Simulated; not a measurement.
Q: Cu3Pt (Cu3Au type, Pm-3m) is relaxed with DFT-PBE with PAW potentials. What lattice parameters of the conventional cell result?

A: a = 3.728 Å.

The workflow started from an entry of the Crystallography Open Database (COD). Whether it is the stable phase at ambient conditions was not checked. Symmetry was held in the PBE relaxation; whether a distortion lowers the energy is not shown. No spin polarisation was allowed. Scalar-relativistic: spin–orbit coupling is off unless named, which matters more the heavier the elements.

Potentials: the later of the program's two PAW sets.
